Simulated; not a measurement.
Consider the following.

SiMo₃:
```
SiMo3
1.0
    0.00000     3.06988     3.06988
    3.06988     0.00000     3.06988
    3.06988     3.06988     0.00000
Si Mo
1 3
Direct
  0.00000   0.00000   0.00000
  0.50000   0.50000   0.50000
  0.25000   0.25000   0.25000
  0.75000   0.75000   0.75000
```

This is the PBEsol-relaxed structure.

**Question.** All from PBEsol in a plane-wave PAW code, unless another level is named. Estimate the Young's modulus.

**Answer.** 190 GPa.

**Question.** What about the highest zone-centre frequency?

**Answer.** 302 cm⁻¹.

Space group Fm-3m. The cell is a constructed one: a structure type filled with these elements; neither database checked (COD, Materials Project) lists it. COD files the formula under space group No. 223. Its standing as an ambient phase is unchecked. The PBEsol relaxation kept the symmetry of its start; its stability against distortions is not shown here. The run is not spin-polarised. As this level gives no gap, phonon frequencies hold no LO–TO term and depend on the k-mesh and smearing (Fermi–Dirac, 0.1 eV here).

Potentials: the earlier of the program's two PAW sets. The files were generated under PBE; for other functionals the program regenerates the frozen cores, and for LDA and PBEsol the local potential too.
